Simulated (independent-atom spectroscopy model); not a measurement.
Simulated without chemical shifts from Dirac-Slater cross sections, dipole angular factors and TPP-2M paths; analyser transmission is flat. The TPP-2M gap parameter is set to 0, which shortens the paths if the solid is an insulator. Listed are full shells bound by more than 14 eV, with kinetic energy above 150 eV and area above 1 % of the strongest (a doublet is listed only if both partners pass the cuts on binding and kinetic energy, and then whole if its stronger partner passes 1 %); Auger lines and the 2s levels of N, O and F are left out, and shallow levels are bands in real solids. Conditions: photon energy 1486.7 eV, 45° between source and analyser; density 9.43 g/cm³.

**Question.** Every element of the compound shows at least one peak. Which elements are present, and in what ratio?

| binding energy (eV) | relative intensity |
| --- | --- |
| 18.7 | 6.5 |
| 58.3 | 14.5 |
| 63.7 | 7.5 |
| 97.0 | 6.4 |
| 100.0 | 11.2 |
| 103.5 | 5.8 |
| 159.5 | 5.5 |
| 368.3 | 100.0 |
| 374.0 | 68.6 |
| 573.0 | 63.2 |
| 603.8 | 30.8 |
| 719.0 | 19.3 |
| 1116.4 | 46.0 |
| 1143.2 | 22.7 |
| 1299.0 | 8.3 |

In this model the signal per atom, relative to the largest, is 0.919 for the peak at 1116.4, 1.00 for the peak at 368.3.

**Answer.** GaAg₂. Assignments: 18.7 Ga 3d, 58.3 Ag 4p3/2, 63.7 Ag 4p1/2, 97.0 Ag 4s, 100.0 Ga 3p3/2, 103.5 Ga 3p1/2, 159.5 Ga 3s, 368.3 Ag 3d5/2, 374.0 Ag 3d3/2, 573.0 Ag 3p3/2, 603.8 Ag 3p1/2, 719.0 Ag 3s, 1116.4 Ga 2p3/2, 1143.2 Ga 2p1/2, 1299.0 Ga 2s. Intensity over signal per atom gives Ga 46.0/0.919 ≈ 50, Ag 100.0/1.00 ≈ 100, in the ratio 1 : 2.
